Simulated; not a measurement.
Yb (fcc (Cu type)), relaxed and computed with several functionals (plane waves, PAW).

```csv
functional,a (Å)
PBEsol,[?]
r²SCAN,5.196
PBE,5.222
PBE+D3(BJ),5.089
LDA,4.915
```

Question: Some entries are withheld; supply them.

Answer: 
- PBEsol, a (Å): 5.067

Caveat: open 4f shells can settle in a state that is not the lowest. Relaxed far from the usual cell of the phase: Yb, fcc (Cu type) with PBEsol; Yb, fcc (Cu type) with PBE+D3(BJ); Yb, fcc (Cu type) with LDA. Began spin-polarised and lost the moments: Yb, fcc (Cu type) with PBEsol; Yb, fcc (Cu type) with r²SCAN; Yb, fcc (Cu type) with PBE; Yb, fcc (Cu type) with PBE+D3(BJ); Yb, fcc (Cu type) with LDA. All cells were relaxed under the symmetry of their starts (and spin orders); stability against distortions was not tested throughout. No Hubbard U is applied. Spin–orbit coupling is left out wherever it is not named.

Potentials: the earlier of the program's two PAW sets. The files were generated under PBE; for other functionals the program regenerates the frozen cores, and for LDA and PBEsol the local potential too.

The program is a plane-wave DFT code.
